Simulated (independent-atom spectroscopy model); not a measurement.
Calculated thin-foil intensities (RBEB ionisation, xraylib yields and rates) for an ideal detector. Only a fixed set of main lines is modelled (Kα, Kβ; from Sc Lℓ, Lη, Lα, Lβ1-4,6,15, Lγ1-3; from Gd Mα and Mβ, which are rough), and Siegbahn partners within 80 eV are merged at their weighted mean. Lines under 0.5 % are left out. Conditions: 80 keV beam, spectrum up to 20 keV.

Problem. Which composition gives this spectrum?

| energy (keV) | relative intensity |
| --- | --- |
| 2.767 | 1.4 |
| 3.133 | 38.4 |
| 3.317 | 14.8 |
| 3.389 | 3.7 |
| 3.528 | 3.9 |
| 3.718 | 1.5 |
| 3.951 | 0.69 |
| 4.809 | 4.0 |
| 5.363 | 1.2 |
| 5.430 | 100.0 |
| 5.957 | 6.4 |
| 5.961 | 43.5 |
| 6.071 | 9.4 |
| 6.128 | 0.93 |
| 6.339 | 16.6 |
| 6.892 | 7.4 |
| 7.186 | 3.7 |

In this model the signal per atom, relative to the largest, is 1.00 for the peak at 3.133, 0.868 for the peak at 5.430.

A. PmCd₃
B. Pm₃Cd
C. Pm₂Cd₃
D. Pm₂Cd

Solution. B. Assignments: 2.767 Cd Lℓ, 3.133 Cd Lα1,2, 3.317 Cd Lβ1, 3.389 Cd Lβ3,4, 3.528 Cd Lβ2,15, 3.718 Cd Lγ1, 3.951 Cd Lγ2,3, 4.809 Pm Lℓ, 5.363 Pm Lη, 5.430 Pm Lα1,2, 5.957 Pm Lβ4, 5.961 Pm Lβ1, 6.071 Pm Lβ3, 6.128 Pm Lβ6, 6.339 Pm Lβ2,15, 6.892 Pm Lγ1, 7.186 Pm Lγ2,3. Intensity over signal per atom gives Cd 38.4/1.00 ≈ 38, Pm 100.0/0.868 ≈ 120, in the ratio 1 : 3.
